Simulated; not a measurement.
A starting guess for CoSi$_{2}$:

```
CELL_PARAMETERS angstrom
      0.00000     3.89481     4.02832
      2.26138     0.00000     4.02832
      2.26138     3.89481     0.00000
ATOMIC_POSITIONS crystal
  Si 0.66350 0.33650 0.66350
  Si 0.33650 0.66350 0.33650
  Si 0.58650 0.91350 0.58650
  Si 0.91350 0.58650 0.91350
  Co 0.00000 0.00000 0.00000
  Co 0.25000 0.25000 0.25000
```
Starting moments (μB, in the order of the atoms Si Si Si Si Co Co): 0.0 0.0 0.0 0.0 3.0 3.0.

Task: What pressure and largest force component does PBE (plane waves, PAW) find here?

Result: 3.8 GPa and 0.48 eV/Å.

Task: Cell and atoms are relaxed under the start's symmetry. What changes?

Result: The volume grows by 1.2 % and the energy changes by -100 meV/atom; space group Fddd. Structure at the end of this first relaxation, on a coarse k-mesh:
```
CELL_PARAMETERS angstrom
      0.00000     3.76402     4.55939
      2.09276     0.00000     4.55939
      2.09276     3.76402     0.00000
ATOMIC_POSITIONS crystal
  Si 0.66698 0.33302 0.66698
  Si 0.33302 0.66698 0.33302
  Si 0.58302 0.91698 0.58302
  Si 0.91698 0.58302 0.91698
  Co 0.00000 0.00000 0.00000
  Co 0.25000 0.25000 0.25000
```

The cell is a constructed one: a structure type filled with these elements; neither database checked (COD, Materials Project) lists it. It is not the phase usual at ambient conditions (space group No. 225). The cell was relaxed with PBE under the symmetry of its start; whether a distortion lowers the energy is not shown. The workflow began spin-polarised and lost its moments.

Potentials: the later of the program's two PAW sets.
